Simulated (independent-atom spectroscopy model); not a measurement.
Simulated: angle-resolved photoelectron peak ratio of a uniform film on a substrate, with effective attenuation lengths from TPP-2M inelastic mean free paths (nominal band gaps) corrected for elastic scattering by the single-scattering albedo, Dirac-Hartree-Slater cross sections, magic-angle geometry in the dipole approximation. Angles are from the surface normal. Film Al₂O₃ (3.76 g/cm³) on InP (4.81 g/cm³), photon energy 1486.7 eV, peaks O 1s (film) and In 3d5/2 (substrate).

Attenuation lengths: 2.10 nm for the film peak in the film, 2.26 nm for the substrate peak in the film and 1.98 nm in the substrate.

Problem. The model is R = R∞·[1 − exp(−d/(L_f cos θ))]/exp(−d/(L_s cos θ)), with L_f and L_s the lengths of the film and substrate peaks in the film, and R∞ = 0.7905 the ratio of the two bulk signals. How thick is the film?

```
emission angle (°)  film/substrate ratio
                 0                 0.784
                10                 0.800
                20                 0.853
                30                 0.956
                40                  1.14
                45                  1.29
                50                  1.49
                55                  1.79
```

Solution. d = 1.5 nm. At normal emission 1 − exp(−d/L_f) = 0.511 and exp(−d/L_s) = 0.515, which gives R ≈ 0.784.
